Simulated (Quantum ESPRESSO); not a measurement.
Field gradients of KCNO from a PBE PAW density (pw.x of a modified build of Quantum ESPRESSO, JTH datasets) with the all-electron reconstruction of Petrilli and co-workers. The input of pw.x:

```
&CONTROL
  calculation = 'scf'
  prefix = 'x'
  pseudo_dir = './pseudo'
  outdir = './out'
  tprnfor = .true.
/
&SYSTEM
  ibrav = 0
  nat = 8
  ntyp = 4
  ecutwfc = 50
  ecutrho = 200
  occupations = 'fixed'
  nbnd = 28
/
&ELECTRONS
  conv_thr = 1e-11
/
ATOMIC_SPECIES
K 39.098 K.GGA_PBE-JTH.UPF
C 12.011 C.GGA_PBE-JTH.UPF
N 14.007 N.GGA_PBE-JTH.UPF
O 15.999 O.GGA_PBE-JTH.UPF
CELL_PARAMETERS angstrom
   -3.578680000000     3.072945000000     3.087970000000
    3.578680000000    -3.072945000000     3.087970000000
    3.578680000000     3.072945000000    -3.087970000000
ATOMIC_POSITIONS crystal
K      0.252620000000     0.252620000000     0.000000000000
K      0.252620000000     0.752620000000     0.500000000000
C      0.745620000000     0.498530000000     0.747090000000
C      0.751440000000     0.998530000000     0.252910000000
N      0.470830000000     0.359910000000     0.610920000000
N      0.748990000000     0.859910000000     0.389080000000
O      0.028440000000     0.638930000000     0.889510000000
O      0.749420000000     0.138930000000     0.110490000000
K_POINTS automatic
5 5 5 0 0 0
```
The cell comes from the Materials Project (a computed structure). It is KCNO in Ima2; whether this form has been observed was not checked. Stability against distortions was not tested. Forces on the atoms reach 0.36 eV/Å at this level.

Vzz is the sum of three terms, each taken along its main axis: the smooth valence density, the ions (nucleus and frozen core) with the augmentation charges of all other spheres, and the all-electron minus smooth density in the atom's own sphere. The split hangs on the datasets.  Cores are frozen. Against all-electron runs on small test molecules, this scheme's |Vzz| missed by +10 % on K, +9 % on C, under 1 % on N, −2 to +6 % on O.

```tsv
site	smooth valence density	ions and other spheres	own sphere	Vzz (a.u.)
K (atoms 1, 2)	-0.016	0.024	[?]	[?]
C (atoms 3, 4)	-1.835	1.646	[?]	[?]
N (atoms 5, 6)	-0.724	0.701	[?]	[?]
O (atoms 7, 8)	-0.333	0.639	[?]	[?]
```

Task: Complete the blanks.

Result: 
- K (atoms 1, 2), own sphere: 0.104
- K (atoms 1, 2), Vzz (a.u.): 0.113
- C (atoms 3, 4), own sphere: -0.259
- C (atoms 3, 4), Vzz (a.u.): -0.448
- N (atoms 5, 6), own sphere: -0.161
- N (atoms 5, 6), Vzz (a.u.): -0.184
- O (atoms 7, 8), own sphere: 0.851
- O (atoms 7, 8), Vzz (a.u.): 1.156
